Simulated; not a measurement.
A relaxation computed with an electronic-structure code, from input to last step.

```yaml
crystal:
  lattice:
    - [5.5105749118, 0.0, 0.0]
    - [0.0, -5.5105749118, 0.0]
    - [0.0, 0.0, -5.5105749118]
  atoms:
    - { symbol: B, position: [0.0, 1.0, 1.0] }
    - { symbol: B, position: [0.5, 0.5, 1.0] }
    - { symbol: Al, position: [0.5, 1.0, 0.5] }
    - { symbol: B, position: [0.0, 0.5, 0.5] }
    - { symbol: Cu, position: [0.5, 0.0, 0.0] }
    - { symbol: Cu, position: [0.0, 0.5, 0.0] }
    - { symbol: Cu, position: [0.0, 0.0, 0.5] }
    - { symbol: Cu, position: [0.5, 0.5, 0.5] }
    - { symbol: Cu, position: [0.25, 0.25, 0.25] }
    - { symbol: Cu, position: [0.75, 0.75, 0.25] }
    - { symbol: Cu, position: [0.75, 0.25, 0.75] }
    - { symbol: Cu, position: [0.25, 0.75, 0.75] }
    - { symbol: Cu, position: [0.75, 0.75, 0.75] }
    - { symbol: Cu, position: [0.25, 0.25, 0.75] }
    - { symbol: Cu, position: [0.25, 0.75, 0.25] }
    - { symbol: Cu, position: [0.75, 0.25, 0.25] }
basis:
  ecutwfc: 420
kpoints:
  mp_grid: { grid: [6, 6, 6] }
hamiltonian:
  xc: pbesol
scf:
  occupations: { method: gaussian, width: 0.1 }
output:
  forces: true
  stress: true
  eigenvalues: true
relax:
  adjacent_minimum: "off"
  f_tol: 0.015
  max_steps: 60
  cell: { stress_tol: 0.15 }
```

```bash
dft run input.yaml --threads 2 --pin off --max-ram 5120MiB --backend cpu --events-out ev --progress --plain --runs-dir out
```

Computed with DFT PBEsol, scalar-relativistic, plane waves, PAW.

Of 6 frames 5 are shown, positions in Å and forces in eV/Å; the SCF threshold varies from step to step. Steps run on the plane waves of an earlier cell, with a Pulay correction in the pressure. The basis is chosen afresh for the last frame, the zero of the energies, and at times for earlier ones too; energy and pressure can step there, also at an unchanged geometry. Where two frames share a geometry here, they differ by under 2 meV/atom and 0.3 GPa.

```xyz
16
Lattice="5.5106 0.0000 0.0000 0.0000 -5.5106 0.0000 0.0000 0.0000 -5.5106" Properties=species:S:1:pos:R:3:forces:R:3 pbc="T T T" step=1 free_energy_over_end_meV_per_atom=28.01 pressure_GPa=0.83
B     0.0000   -5.5106   -5.5106    0.0000    0.0000    0.0000
B     2.7553   -2.7553   -5.5106    0.0000    0.0000    0.0000
Al    2.7553   -5.5106   -2.7553    0.0000    0.0000    0.0000
B     0.0000   -2.7553   -2.7553    0.0000    0.0000    0.0000
Cu    2.7553    0.0000    0.0000    0.0000    0.0000    0.0000
Cu    0.0000   -2.7553    0.0000    0.0000    0.0000    0.0000
Cu    0.0000    0.0000   -2.7553    0.0000    0.0000    0.0000
Cu    2.7553   -2.7553   -2.7553    0.0000    0.0000    0.0000
Cu    1.3776   -1.3776   -1.3776   -0.6785   -0.6785    0.6785
Cu    4.1329   -4.1329   -1.3776    0.6785    0.6785    0.6785
Cu    4.1329   -1.3776   -4.1329    0.6785   -0.6785   -0.6785
Cu    1.3776   -4.1329   -4.1329   -0.6785    0.6785   -0.6785
Cu    4.1329   -4.1329   -4.1329    0.6785    0.6785   -0.6785
Cu    1.3776   -1.3776   -4.1329   -0.6785   -0.6785   -0.6785
Cu    1.3776   -4.1329   -1.3776   -0.6785    0.6785    0.6785
Cu    4.1329   -1.3776   -1.3776    0.6785   -0.6785    0.6785
16
Lattice="5.5083 0.0000 0.0000 0.0000 -5.5083 0.0000 0.0000 0.0000 -5.5083" Properties=species:S:1:pos:R:3:forces:R:3 pbc="T T T" step=2 free_energy_over_end_meV_per_atom=11.24 pressure_GPa=0.57
B     0.0000   -5.5083   -5.5083    0.0000    0.0000    0.0000
B     2.7542   -2.7542   -5.5083    0.0000    0.0000    0.0000
Al    2.7542   -5.5083   -2.7542    0.0000    0.0000    0.0000
B     0.0000   -2.7542   -2.7542    0.0000    0.0000    0.0000
Cu    2.7542    0.0000    0.0000    0.0000    0.0000    0.0000
Cu    0.0000   -2.7542    0.0000    0.0000    0.0000    0.0000
Cu    0.0000    0.0000   -2.7542    0.0000    0.0000    0.0000
Cu    2.7542   -2.7542   -2.7542    0.0000    0.0000    0.0000
Cu    1.3570   -1.3972   -1.3570   -0.4340   -0.4340    0.4340
Cu    4.1514   -4.1111   -1.3570    0.4340    0.4340    0.4340
Cu    4.1514   -1.3972   -4.1514    0.4340   -0.4340   -0.4340
Cu    1.3570   -4.1111   -4.1514   -0.4340    0.4340   -0.4340
Cu    4.1514   -4.1111   -4.1514    0.4340    0.4340   -0.4340
Cu    1.3570   -1.3972   -4.1514   -0.4340   -0.4340   -0.4340
Cu    1.3570   -4.1111   -1.3570   -0.4340    0.4340    0.4340
Cu    4.1514   -1.3972   -1.3570    0.4340   -0.4340    0.4340
16
Lattice="5.5062 0.0000 0.0000 0.0000 -5.5062 0.0000 0.0000 0.0000 -5.5062" Properties=species:S:1:pos:R:3:forces:R:3 pbc="T T T" step=3 free_energy_over_end_meV_per_atom=0.14 pressure_GPa=0.90
B     0.0000   -5.5062   -5.5062    0.0000    0.0000    0.0000
B     2.7531   -2.7531   -5.5062    0.0000    0.0000    0.0000
Al    2.7531   -5.5062   -2.7531    0.0000    0.0000    0.0000
B     0.0000   -2.7531   -2.7531    0.0000    0.0000    0.0000
Cu    2.7531    0.0000    0.0000    0.0000    0.0000    0.0000
Cu    0.0000   -2.7531    0.0000    0.0000    0.0000    0.0000
Cu    0.0000    0.0000   -2.7531    0.0000    0.0000    0.0000
Cu    2.7531   -2.7531   -2.7531    0.0000    0.0000    0.0000
Cu    1.3208   -1.4323   -1.3208    0.0241    0.0241   -0.0241
Cu    4.1854   -4.0739   -1.3208   -0.0241   -0.0241   -0.0241
Cu    4.1854   -1.4323   -4.1854   -0.0241    0.0241    0.0241
Cu    1.3208   -4.0739   -4.1854    0.0241   -0.0241    0.0241
Cu    4.1854   -4.0739   -4.1854   -0.0241   -0.0241    0.0241
Cu    1.3208   -1.4323   -4.1854    0.0241    0.0241    0.0241
Cu    1.3208   -4.0739   -1.3208    0.0241   -0.0241   -0.0241
Cu    4.1854   -1.4323   -1.3208   -0.0241    0.0241   -0.0241
16
Lattice="5.5184 0.0000 0.0000 0.0000 -5.5184 0.0000 0.0000 0.0000 -5.5184" Properties=species:S:1:pos:R:3:forces:R:3 pbc="T T T" step=4 free_energy_over_end_meV_per_atom=0.06 pressure_GPa=-0.35
B     0.0000   -5.5184   -5.5184    0.0000    0.0000    0.0000
B     2.7592   -2.7592   -5.5184    0.0000    0.0000    0.0000
Al    2.7592   -5.5184   -2.7592    0.0000    0.0000    0.0000
B     0.0000   -2.7592   -2.7592    0.0000    0.0000    0.0000
Cu    2.7592    0.0000    0.0000    0.0000    0.0000    0.0000
Cu    0.0000   -2.7592    0.0000    0.0000    0.0000    0.0000
Cu    0.0000    0.0000   -2.7592    0.0000    0.0000    0.0000
Cu    2.7592   -2.7592   -2.7592    0.0000    0.0000    0.0000
Cu    1.3255   -1.4337   -1.3255   -0.0051   -0.0051    0.0051
Cu    4.1929   -4.0847   -1.3255    0.0051    0.0051    0.0051
Cu    4.1929   -1.4337   -4.1929    0.0051   -0.0051   -0.0051
Cu    1.3255   -4.0847   -4.1929   -0.0051    0.0051   -0.0051
Cu    4.1929   -4.0847   -4.1929    0.0051    0.0051   -0.0051
Cu    1.3255   -1.4337   -4.1929   -0.0051   -0.0051   -0.0051
Cu    1.3255   -4.0847   -1.3255   -0.0051    0.0051    0.0051
Cu    4.1929   -1.4337   -1.3255    0.0051   -0.0051    0.0051
16
Lattice="5.5149 0.0000 0.0000 0.0000 -5.5149 0.0000 0.0000 0.0000 -5.5149" Properties=species:S:1:pos:R:3:forces:R:3 pbc="T T T" step=6 free_energy_over_end_meV_per_atom=0.00 pressure_GPa=0.00
B     0.0000   -5.5149   -5.5149    0.0000    0.0000    0.0000
B     2.7574   -2.7574   -5.5149    0.0000    0.0000    0.0000
Al    2.7574   -5.5149   -2.7574    0.0000    0.0000    0.0000
B     0.0000   -2.7574   -2.7574    0.0000    0.0000    0.0000
Cu    2.7574    0.0000    0.0000    0.0000    0.0000    0.0000
Cu    0.0000   -2.7574    0.0000    0.0000    0.0000    0.0000
Cu    0.0000    0.0000   -2.7574    0.0000    0.0000    0.0000
Cu    2.7574   -2.7574   -2.7574    0.0000    0.0000    0.0000
Cu    1.3244   -1.4330   -1.3244   -0.0002   -0.0002    0.0002
Cu    4.1905   -4.0818   -1.3244    0.0002    0.0002    0.0002
Cu    4.1905   -1.4330   -4.1905    0.0002   -0.0002   -0.0002
Cu    1.3244   -4.0818   -4.1905   -0.0002    0.0002   -0.0002
Cu    4.1905   -4.0818   -4.1905    0.0002    0.0002   -0.0002
Cu    1.3244   -1.4330   -4.1905   -0.0002   -0.0002   -0.0002
Cu    1.3244   -4.0818   -1.3244   -0.0002    0.0002    0.0002
Cu    4.1905   -1.4330   -1.3244    0.0002   -0.0002    0.0002
```

The run took 2.2 min on 2 threads of Arm Neoverse V2, on a shared host, peak memory 0.8 GiB.